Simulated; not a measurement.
A starting guess for CoIrN2:

```yaml
crystal:
  lattice:
    - [1.37539, 0.79408, 5.78420]
    - [-1.37539, 0.79408, 5.78420]
    - [0.00000, -1.58816, 5.78420]
  atoms:
    - { symbol: Co, position: [0.50000, 0.50000, 0.50000] }
    - { symbol: Ir, position: [0.00000, 0.00000, 0.00000] }
    - { symbol: N, position: [0.88776, 0.88776, 0.88776] }
    - { symbol: N, position: [0.11224, 0.11224, 0.11224] }
```

Spin-polarised; directions of the starting spins, atom by atom: ↑ ↑ 0 0.

**Question.** What pressure and largest force component does PBE in a plane-wave PAW code find here?

**Answer.** 21.1 GPa and 2.68 eV/Å.

**Question.** Cell and atoms are relaxed under the start's symmetry. What changes?

**Answer.** The volume grows by 4.3 % and the energy changes by -121 meV/atom; space group R-3m. Structure at the end of this first relaxation, on a coarse k-mesh:
```yaml
crystal:
  lattice:
    - [1.36851, 0.79011, 6.09467]
    - [-1.36851, 0.79011, 6.09467]
    - [0.00000, -1.58022, 6.09467]
  atoms:
    - { symbol: Co, position: [0.50000, 0.50000, 0.50000] }
    - { symbol: Ir, position: [0.00000, 0.00000, 0.00000] }
    - { symbol: N, position: [0.89382, 0.89382, 0.89382] }
    - { symbol: N, position: [0.10618, 0.10618, 0.10618] }
```

The start of the workflow was typed in or built on a structure type; neither database checked (COD, Materials Project) lists it. Its standing as an ambient phase is unchecked. Symmetry was held in the PBE relaxation; its stability against distortions is not shown here. The workflow began spin-polarised and lost its moments. Its formation energy is positive at this level, so the cell may be metastable or incomplete. Scalar-relativistic: spin–orbit coupling is off unless named, which matters more the heavier the elements.

Potentials: the later of the program's two PAW sets.
